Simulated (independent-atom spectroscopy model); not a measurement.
# X-ray reflectivity of IrO₂ / ZnSe / InP

Simulated: specular X-ray reflectivity by Parratt recursion with Névot-Croce roughness and Henke factors; no beam divergence or background; θ is the grazing angle of incidence, not 2θ. Photon energy 8047.8 eV; layers from the top.

| layer | density (g/cm³) | thickness (nm) | roughness of its top (nm) |
| --- | --- | --- | --- |
| IrO₂ | 11.56 | 3.54 | 0.21 |
| ZnSe | 4.52 | 2.58 | 0.56 |
| InP | 4.81 | substrate | 0.86 |

(θ (°), log₁₀ R): (0.100, -0.02), (0.150, -0.03), (0.200, -0.04), (0.250, -0.07), (0.300, -0.17), (0.350, -0.46), (0.400, -0.65), (0.450, -0.81), (0.500, -0.95), (0.550, -1.08), (0.600, -1.21), (0.650, -1.34), (0.700, -1.47), (0.750, -1.61), (0.800, -1.75), (0.850, -1.90), (0.900, -2.06), (0.950, -2.23), (1.000, -2.42), (1.050, -2.61), (1.100, -2.82), (1.150, -3.03), (1.200, -3.23), (1.250, -3.40), (1.300, -3.51), (1.350, -3.56), (1.400, -3.56), (1.450, -3.54), (1.500, -3.52), (1.550, -3.51), (1.600, -3.50), (1.650, -3.51), (1.700, -3.53), (1.750, -3.55), (1.800, -3.59), (1.850, -3.64), (1.900, -3.69), (1.950, -3.75), (2.000, -3.82), (2.050, -3.89), (2.100, -3.97), (2.150, -4.05), (2.200, -4.13), (2.250, -4.22), (2.300, -4.30), (2.350, -4.37), (2.400, -4.44), (2.450, -4.50), (2.500, -4.55), (2.550, -4.59), (2.600, -4.62), (2.650, -4.65), (2.700, -4.67), (2.750, -4.70), (2.800, -4.72), (2.850, -4.75), (2.900, -4.78), (2.950, -4.81), (3.000, -4.85), (3.050, -4.88)

The reflectivity stays below one half from 0.35° on. Away from its ends the grid shows 1 minimum deeper than 0.02 in log₁₀ R, and log₁₀ R is -4.9 at 3.05°.
